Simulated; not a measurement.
## What hybrid functionals make of BaEuS2

```cif
data_structure
_symmetry_space_group_name_H-M 'P 1'
_symmetry_Int_Tables_number 1
_cell_length_a 4.4220
_cell_length_b 4.4220
_cell_length_c 6.2552
_cell_angle_alpha 90.000
_cell_angle_beta 90.000
_cell_angle_gamma 90.000
_cell_volume 122.31
loop_
_atom_site_label
_atom_site_type_symbol
_atom_site_fract_x
_atom_site_fract_y
_atom_site_fract_z
_atom_site_occupancy
Ba1 Ba 0.00000 0.00000 0.00000 1
Eu1 Eu 0.50000 0.50000 0.50000 1
S1 S 0.00000 0.00000 0.50000 1
S2 S 0.50000 0.50000 0.00000 1
```

All runs: unnamed code, plane waves and PAW, scalar-relativistic (no spin–orbit coupling), 4×4×2 k-mesh, Gaussian smearing of 0.05 eV. Semilocal reference PBE +U (Eu: 6.0 eV), ferromagnetic start: gap 1.64 eV, pressure -0.2 GPa, largest spin moment 6.90 μB. The hybrids carry no U and start from the reference's converged state.

**Question.** What gap and pressure does HSE06-type hybrid with an exact-exchange fraction of 0.3, ferromagnetic start give at this geometry?

**Answer.** Gap 2.12 eV, pressure -0.5 GPa.

**Question.** And the other functionals?

**Answer.** 
| functional | gap | pressure (GPa) | largest spin moment in an atom's sphere (μB) | cutoff (eV) | core-seconds |
| --- | --- | --- | --- | --- | --- |
| PBE0-type hybrid with an exact-exchange fraction of 0.15, ferromagnetic start | 1.24 eV | -0.6 | 6.91 | 420 | 180 |
| HSE06 + D3(BJ), ferromagnetic start | 1.68 eV | -2.8 | 6.93 | 420 | 180 |
| HSE06-type hybrid with an exact-exchange fraction of 0.3, ferromagnetic start | 2.12 eV | -0.5 | 6.94 | 420 | 180 |
| r2SCAN50, ferromagnetic start | 5.12 eV | -0.5 | 6.97 | 500 | 310 |
| LC-wPBE, ferromagnetic start | 6.39 eV | -1.0 | 6.91 | 420 | 250 |

On shared hosts the hybrid runs at the reference's cutoff took roughly 17 to 24 times the core time of the semilocal one on the same mesh from its converged state, with some more bands.

Caveats: core times come from shared hosts and scatter; functionals with much or all of the long-range exchange (Hartree–Fock, LC-wPBE, CAM-B3LYP) overshoot the gaps of most solids, bar the widest; gaps are read on a coarse mesh; not tested for a lower state; only parallel moments were run, and the real order may differ; state of the open shells carried from another run; stress loosely converged; the structure was taken from the Materials Project database, whose cells are computed, and wasn't matched to a measured crystal.

Hardware for the timed runs behind this: 4 threads of Arm Neoverse V1. The machines were shared with other jobs. The program was a development build.
